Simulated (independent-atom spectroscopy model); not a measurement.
# X-ray reflectivity of Cu / GaAs / V / GaN

Model calculation of the specular X-ray reflectivity by Parratt recursion with Névot-Croce roughness and Henke factors; no beam divergence or background; θ is the grazing angle of incidence, not 2θ. Photon energy 8047.8 eV; layers from the top.

```
layer  density (g/cm³)  thickness (nm)  roughness of its top (nm)
   Cu             8.91            3.77                       0.52
 GaAs             4.77            48.8                       0.38
    V             5.45            12.5                       0.34
  GaN             6.15       substrate                       0.59
```

```
θ (°)  log₁₀ R
 0.07     0.00
 0.09    -0.01
 0.11    -0.01
 0.13    -0.01
 0.15    -0.01
 0.17    -0.01
 0.19    -0.01
 0.21    -0.02
 0.23    -0.02
 0.25    -0.03
 0.27    -0.03
 0.29    -0.08
 0.31    -0.18
 0.33    -0.37
 0.35    -0.50
 0.37    -0.72
 0.39    -0.61
 0.41    -0.83
 0.43    -0.89
 0.45    -0.83
 0.47    -1.07
 0.49    -1.09
 0.51    -1.06
 0.53    -1.21
 0.55    -1.30
 0.57    -1.32
 0.59    -1.35
 0.61    -1.44
 0.63    -1.58
 0.65    -1.58
 0.67    -1.57
 0.69    -1.74
 0.71    -1.87
 0.73    -1.78
 0.75    -1.85
 0.77    -2.06
 0.79    -2.09
 0.81    -2.06
 0.83    -2.17
 0.85    -2.32
 0.87    -2.38
 0.89    -2.41
 0.91    -2.46
 0.93    -2.60
 0.95    -2.78
 0.97    -2.75
 0.99    -2.75
 1.01    -3.00
 1.03    -3.24
 1.05    -3.08
 1.07    -3.12
 1.09    -3.53
 1.11    -3.67
 1.13    -3.48
 1.15    -3.65
 1.17    -4.06
 1.19    -4.10
 1.21    -3.99
 1.23    -4.06
 1.25    -4.34
```

The reflectivity stays below one half from 0.33° on. Away from its ends the grid shows 9 minima deeper than 0.02 in log₁₀ R, and log₁₀ R is -4.3 at 1.25°. Above the critical angle this step would barely resolve the fastest fringes.
